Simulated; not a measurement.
LiTaS$_{2}$:
```
CELL_PARAMETERS angstrom
      3.31249     0.00000     0.00000
     -1.65625     2.86870     0.00000
      0.00000     0.00000    12.63901
ATOMIC_POSITIONS crystal
  S  0.33333 0.66667 0.62504
  Ta 0.00000 0.00000 0.75000
  S  0.33333 0.66667 0.87496
  Li 0.00000 0.00000 0.00000
  S  0.66667 0.33333 0.12504
  Ta 0.00000 0.00000 0.25000
  S  0.66667 0.33333 0.37496
  Li 0.00000 0.00000 0.50000
```

PBE+D3(BJ) in a plane-wave PAW code gives a gap of 0.75 eV without spin–orbit coupling, maximum at Γ, minimum on the K–Γ line, 47 % of the way from K.

**Question.** What happens when spin–orbit coupling is switched on?

**Answer.** The gap falls by 0.03 eV, to 0.72 eV; maximum at Γ, minimum on the K–Γ line, 48 % of the way from K.

**Question.** Give the electron effective mass with spin–orbit coupling.

**Answer.** 0.40, 0.46, 0.70 mₑ (principal values).

**Question.** Give the hole effective mass with spin–orbit coupling.

**Answer.** 0.57, 0.57, 0.62 mₑ (principal values).

Space group P6_3/mmc. The cell is a constructed one: a structure type filled with these elements; the Crystallography Open Database copy checked does not list it. Whether it is the stable phase at ambient conditions was not checked. The PBE+D3(BJ) relaxation kept the symmetry of its start; of distortions, only those at the zone centre were tested. No spin polarisation was allowed.

Potentials: the later of the program's two PAW sets.
